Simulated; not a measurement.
Monolayer PtSe₂ (1T, P-3m1 in the vacuum cell, 3 atoms) under equal strain ε along x and y, atoms relaxed, DFT-PBE with PAW potentials. Strained cells keep size and symmetry, so buckling is not allowed; words on stability below refer to the unstrained layer.

| ε (%) | tension xx (N/m) | gap on the k-mesh (eV) |
|---|---|---|
| -4 | -4.01 | 1.14 |
| -2 | ? | ? |
| 0 | 0.01 | 1.41 |
| 2 | 1.73 | 1.27 |
| 4 | 3.24 | 1.09 |

Task: Fit the shown tensions and predict the withheld one.

Result: A parabola gives σ = 0.01 + 90.6ε + (-248)ε² N/m, whose slope estimates C11 + C12. At ε = -0.02 that is -1.90 N/m. The run itself gave -1.92 N/m.

Task: Do the same for the gap, with a straight line.

Result: E_g = 1.23 + (-0.33)ε eV gives 1.24 eV. The run gave 1.32 eV, so a line does not hold over the range.

A layer that has been made, often on a substrate. The PBE relaxation kept the symmetry of its start; whether a distortion lowers the energy is not shown. No spin polarisation was allowed. Spin–orbit coupling is left out wherever it is not named.

Potentials: the later of the program's two PAW sets.
